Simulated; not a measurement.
Screening note. Bulk modulus and its pressure derivative give the pressure that a small compression needs; a soft, simple solid makes a sensitive pressure gauge, a stiff one a good anvil or seat.

The reference row is Si. Hydrostatic compression by 2 % of the volume (V₀/V = 1.0204), no change of phase.

Methods, by column: B₀, B₀′: r²SCAN, Birch–Murnaghan fit of energy against volume; volume per atom: r²SCAN, relaxed cell.

Runs started from generated or typed cells of the structure named: ZnSnP2; bcc W; Si. Whether these are the forms stable at ambient conditions was not checked: ZnS (P6₃mc, hP16). Spin–orbit coupling is left out unless named.

Definitions used: linear estimate = B₀ × compression; P = (B₀/B₀′)[(V₀/V)^B₀′ − 1]; modulus under load = B₀ + B₀′P; relative pressure = P/P_ref.

| crystal | B₀ (GPa) | B₀′ | V (Å³/atom) | linear estimate (GPa) | Murnaghan pressure (GPa) | modulus there (GPa) | pressure (relative) |
|---|---|---|---|---|---|---|---|
| ZnSnP2 (chalcopyrite) | 73.5 | 4.5 | 22.60 | 1.5 | 1.554 | 80.5 | 0.76 |
| bcc W | 319 | 4.3 | 15.90 | 6.4 | 6.730 | 348 | 3.3 |
| ZnS (P6₃mc, hP16) | 78.5 | 4.3 | 19.57 | 1.6 | 1.656 | 85.6 | 1.17 |
| Si (diamond type), reference | 96.8 | 4.2 | 20.17 | 1.9 | 2.040 | 105 | 1.00 |

Problem. One entry in the column «pressure (relative)» was worked out wrongly. Which, and what should it be?

Solution. The row of ZnS (P6₃mc, hP16) shows 1.17. From its own inputs, relative pressure: 1.656/2.040 = 0.81. The other rows agree with the rules.

With the correction: Ranking by relative pressure, highest first: bcc W (3.3 ± 0.17), Si (1.00 ± 0.050), ZnS (P6₃mc, hP16) (0.81 ± 0.041) ≈ ZnSnP2 (0.76 ± 0.038). The ± follows from allowances picked for this note (B₀ 5 %, B₀′ 0.4), carried to first order and added in quadrature, each row's own inputs moving alone; ≈ joins neighbours closer than their two ± added in quadrature.

B₀′ is the least certain number of such a fit, often by half a unit. Where several phases of a formula are at hand, those over 0.1 eV/atom above the lowest were not drawn (by r²SCAN where it compared them, else by the largest value; a layered or molecular lowest phase counts only with a dispersion term); other phases could lie lower still. Rows were sampled with a lean to familiar crystals, related or not, whatever their agreement with measurement; tables with many equal figures were not kept. Limits of the draw: no layered crystals, B₀′ of 2 to 8; no unfamiliar magnets, and cubic perovskites only if shown or known to be stable. As a rule kept out of such tables: 4f compounds, open-shell compounds run without a Hubbard term, cells found unstable in the tests at hand, cells close to a higher symmetry, and runs set to a pressure or over 12 % in volume from the crystal's fullest run.
